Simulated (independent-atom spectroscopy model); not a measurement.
Model calculation of the refractive index n = 1 − δ + i β from Henke atomic scattering factors, independent atoms; the tables cover 30 eV to 30 keV.

The intended calculation: K₃CaP₂O₈, density 2.632 g/cm³, photon energy 8047.8 eV.

Q: This was typed. What does the program do?

```yaml
formula: K3CaP2O8
density: -2.632   # g/cm3
photon_energy: 8047.8   # eV
```

A: It refuses the input: density must be positive. The density has a minus sign. The sound input gives δ = 8.435e-06 and β = 2.801e-07.
